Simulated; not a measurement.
PbS (rock salt, space group No. 225) under volume change, plane-wave PAW PBE, scaled uniformly.

| V (Å³/atom) | E − E(relaxed) (meV/atom) | P (GPa) | gap on the k-mesh (eV) |
|---|---|---|---|
| 24.677 | 42.8 | 6.11 | 0.13 |
| 25.490 | 18.0 | 3.74 | 0.27 |
| 26.304 | 4.3 | 1.72 | 0.39 |
| 27.118 | 0.0 | 0.00 | 0.49 |
| 27.931 | 3.8 | -1.46 | 0.58 |
| 28.745 | 14.5 | -2.71 | 0.67 |
| 29.558 | 31.0 | -3.77 | 0.74 |

What does a third-order Birch–Murnaghan fit give for V₀, B₀ and B′?

V₀ = 27.12 Å³/atom, B₀ = 52.8 GPa, B′ = 4.3.

How does the gap respond to pressure near equilibrium?

dE_g/d ln V ≈ 3.3 eV, so dE_g/dP = −(dE_g/d ln V)/B₀ ≈ -62 meV/GPa (for the gap sampled on this mesh).

Space group Fm-3m (rock salt). The PBE relaxation kept the symmetry of its start; of distortions, only those at the zone centre were tested. Scalar-relativistic: spin–orbit coupling is off unless named, which matters more the heavier the elements.

Potentials: the later of the program's two PAW sets.
